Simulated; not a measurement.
ScPd$_{3}$ in space group I4/mmm (No. 139; Pd on 2b, Pd on 4d, Sc on 2a) under volume change, the unnamed program at the PBEsol level (PAW), shape and atoms relaxed at each volume.

```tsv
V (Å³/atom)	E − E(relaxed) (meV/atom)	P (GPa)
14.128	76.9	19.31
14.593	32.1	11.72
15.059	7.6	5.35
15.525	0.0	0.01
15.991	?	?
16.456	25.3	-8.23
16.922	?	?
```

Task: Some entries are withheld; supply them.

Result: 
- 16.922, E − E(relaxed) (meV/atom): 53.9
- 16.922, P (GPa): -11.36
- 15.991, E − E(relaxed) (meV/atom): 6.7
- 15.991, P (GPa): -4.47

Task: What does a third-order Birch–Murnaghan fit give for V₀, B₀ and B′?

Result: V₀ = 15.53 Å³/atom, B₀ = 163 GPa, B′ = 4.9.

The cell is a constructed one: a structure type filled with these elements; neither database checked (COD, Materials Project) lists it. COD files the formula under space group No. 221. Its standing as an ambient phase is unchecked. Symmetry was held in the PBEsol relaxation; whether a distortion lowers the energy is not shown. The run is not spin-polarised.

Potentials: the earlier of the program's two PAW sets. The files were generated under PBE; for other functionals the program regenerates the frozen cores, and for LDA and PBEsol the local potential too.
